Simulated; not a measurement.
Data:

TaAgO3:
```
CELL_PARAMETERS angstrom
      2.70645     1.56257     4.57260
     -2.70645     1.56257     4.57260
      0.00000    -3.12514     4.57260
ATOMIC_POSITIONS crystal
  Ta 0.00040 0.00040 0.00040
  Ta 0.50040 0.50040 0.50040
  O  0.82502 0.67588 0.25047
  O  0.25047 0.82502 0.67588
  O  0.67588 0.25047 0.82502
  O  0.75047 0.17588 0.32502
  O  0.17588 0.32502 0.75047
  O  0.32502 0.75047 0.17588
  Ag 0.25043 0.25043 0.25043
  Ag 0.75043 0.75043 0.75043
```

This is the LDA-relaxed structure.

Problem. All from LDA in a plane-wave PAW code, unless another level is named. Predict the electronic dielectric constant ε∞ (DFPT).

Solution. 7.05 (xx = yy), 7.04 (zz).

Problem. Give the Born charges (a third of the trace).

Solution. Ta +8.79, O -3.38, Ag +1.35 e.

Problem. And the static dielectric constant ε0 (ions relaxed, cell fixed)?

Solution. 234 (xx = yy), 355 (zz).

The workflow started from an entry of the Crystallography Open Database (COD), which files the formula under the polar space group R3c (No. 161). The relaxed cell is formally R3c too, but its polar displacement is almost nil, so it is in effect centrosymmetric R-3c. Whether it is the stable phase at ambient conditions was not checked. Phonons on a q-mesh show no instability. The run is not spin-polarised. Spin–orbit coupling is left out wherever it is not named.

Potentials: the later of the program's two PAW sets.
